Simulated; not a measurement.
Input:

Si$_{2}$W:
```xyz
6
Lattice="0.0000 3.9346 4.4597 2.2786 0.0000 4.4597 2.2786 3.9346 0.0000" Properties=species:S:1:pos:R:3 pbc="T T T"
Si     2.2786     5.2256     4.4597
Si     2.2786     2.6435     4.4597
Si     3.4179     4.6107     6.6895
Si     3.4179     7.1929     6.6895
W      0.0000     0.0000     0.0000
W      1.1393     1.9673     2.2298
```

This is the PBEsol-relaxed structure.

Problem. All from PBEsol (plane waves, PAW), unless another level is named. Give the electronic character.

Solution. metallic (no gap).

Problem. Give the formation energy from the elements (no fitted shifts).

Solution. -0.33 eV/atom.

Problem. And the density of states at the Fermi level?

Solution. 0.30 states/eV per atom (mean over ±0.08 eV).

Space group Fddd. The cell is a constructed one: a structure type filled with these elements; neither database checked (COD, Materials Project) lists it. It is not the phase usual at ambient conditions (space group No. 139). The PBEsol relaxation kept the symmetry of its start; whether a distortion lowers the energy is not shown. No spin polarisation was allowed. The references are the lowest solids computed at this level, not always the standard phases. Scalar-relativistic: spin–orbit coupling is off unless named, which matters more the heavier the elements.

Potentials: the earlier of the program's two PAW sets. The files were generated under PBE; for other functionals the program regenerates the frozen cores, and for LDA and PBEsol the local potential too.
